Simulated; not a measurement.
# LuTe2 (CdCl2-type structure)

Method: PBE, scalar-relativistic; no spin polarisation; PAW, 420 eV, Γ-centred 10×10×10 mesh, 0.05 eV Gaussian smearing. The datasets are the program's generated set soft_2.

```
CELL_PARAMETERS angstrom
2.08836 1.20572 6.99003
-2.08836 1.20572 6.99003
0.00000 -2.41143 6.99003
ATOMIC_POSITIONS crystal
Lu 0.00000 0.00000 0.00000
Te 0.24796 0.24796 0.24796
Te 0.75204 0.75204 0.75204
```

The structure was built from a prototype; whether the compound forms in it isn't claimed.

The cell is relaxed to zero pressure at this level.

The cell has space group R-3m (read at 0.01 Å). In it the stress is -0.03, -0.03, -0.01, 0.00, 0.00, 0.00 GPa and the largest force component 0.001 eV/Å. Each change below starts from this cell, without further relaxation. Stress is in GPa, positive in compression, in the order xx, yy, zz, yz, xz, xy; energies are counted from the cell above and are free energies with the smearing's entropy, which match forces and stress in a metal.

**Question.** One atom was moved along a Cartesian axis, and these forces appeared. Which atom, and about how far?
```
atom  Fx (eV/Å)     Fy      Fz
 Lu1      0.000  0.000  -0.753
 Te2      0.000  0.000   0.321
 Te3      0.000  0.000   0.432
```

**Answer.** Atom 1 (Lu) is moved by 0.12 Å along z; the energy changes by 45.2 meV per cell.

**Question.** What happens when atom 3 (Te) is moved by 0.20 Å along y?

**Answer.** The energy changes by 69.1 meV per cell, and the force on it along the shift is -0.734 eV/Å (−F/u = 3.67 eV/Å²). Stress: -0.68, 1.02, 0.49, -2.13, 0.00, 0.00.
| atom | Fx (eV/Å) | Fy | Fz |
| --- | --- | --- | --- |
| Lu1 | 0.000 | 0.680 | -0.172 |
| Te2 | 0.000 | 0.054 | -0.001 |
| Te3 | 0.000 | -0.734 | 0.173 |
In a harmonic crystal the energy would rise by −½F·u = ½ × 3.67 × 0.20² eV = 73.4 meV, close to the run's value; the rest is anharmonic or numerical.

**Question.** What stress follows from an engineering strain of 1 % in yy, atoms carried along?

**Answer.** -0.30, -0.60, -0.37, 0.15, 0.00, 0.00 GPa; the energy changes by 2.1 meV per cell.
```tsv
atom	Fx (eV/Å)	Fy	Fz
Lu1	0.000	0.000	0.000
Te2	0.000	-0.025	0.060
Te3	0.000	0.025	-0.060
```
The change of the stress over the strain gives a clamped-atom stiffness of about 56 GPa for this component, a secant value that lies under the elastic constant in tension and over it in compression, by several per cent for each per cent of strain.
In a harmonic crystal the energy would rise by V(½Cε² − σ₀ε), with σ₀ the stress of the unstrained cell, = 2.1 meV, which matches.

**Question.** What stress follows from an engineering strain of -1 % in xz, atoms carried along?

**Answer.** -0.03, -0.03, 0.00, 0.00, 0.28, 0.16 GPa; the energy changes by 0.9 meV per cell.
```
atom  Fx (eV/Å)      Fy      Fz
 Lu1      0.000   0.000   0.000
 Te2     -0.058  -0.001  -0.002
 Te3      0.058   0.001   0.002
```
The change of the stress over the strain gives a clamped-atom stiffness of about 28 GPa for this component.

Scalar-relativistic only: spin–orbit splittings of the heavy atoms' levels are missing. The cell is a metal with an odd number of electrons, and spin polarisation wasn't tried. The structure is built of weakly bound layers, and this functional has no dispersion term, so their spacing and all that hangs on it (volume, the soft elastic constants, low modes, dielectric constants) are poorly given.

Time and hardware: 5 timed runs behind this (PBE single point; inputs of 3 atoms) took 27 to 66 s of wall time each (median 49 s), on 2 threads of Arm Neoverse V2. Launch command: `dft run input.yaml --threads 2 --pin off --max-ram 2662MiB --backend cpu --events-out ev --progress --plain --runs-dir out`. The hosts were shared with other jobs. The program was a development build.
